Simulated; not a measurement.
TaN4Si2:
```yaml
crystal:
  lattice:
    - [2.94556, 0.00000, 0.00000]
    - [-1.47278, 2.55093, 0.00000]
    - [0.00000, 0.00000, 40.00000]
  atoms:
    - { symbol: N, position: [0.33333, 0.66667, 0.41327] }
    - { symbol: Si, position: [0.66667, 0.33333, 0.42525] }
    - { symbol: N, position: [0.66667, 0.33333, 0.46867] }
    - { symbol: Ta, position: [0.00000, 0.00000, 0.50000] }
    - { symbol: N, position: [0.66667, 0.33333, 0.53133] }
    - { symbol: Si, position: [0.66667, 0.33333, 0.57475] }
    - { symbol: N, position: [0.33333, 0.66667, 0.58673] }
```
The run is spin-polarised; directions of the spins, atom by atom: 0 0 0 ↑ 0 0 0.
Free-standing layer in the xy plane with vacuum along z and no interaction between images.

Relaxed with r²SCAN+D4.

### Question
All from DFT-r²SCAN+D4 with PAW potentials, unless another level is named. Give the electronic character.

### Answer
metallic.

### Question
Next, the work function?

### Answer
5.20 eV.

Space group P-6m2 (MA2Z4 (prismatic core, outer Z over the empty site)-type). The layer was typed in or built on a layer type; whether it exists free-standing was not checked. The cell was relaxed with r²SCAN+D4 under the symmetry of its start; whether a distortion lowers the energy is not shown. The final state is ferromagnetic, the only order run, not a proven ground state. The cell computed holds one magnetic atom, so no antiferromagnetic order was within reach. Other orbital occupations within this spin state were not tried. No Hubbard U is applied. Scalar-relativistic: spin–orbit coupling is off unless named, which matters more the heavier the elements.

Potentials: the later of the program's two PAW sets.
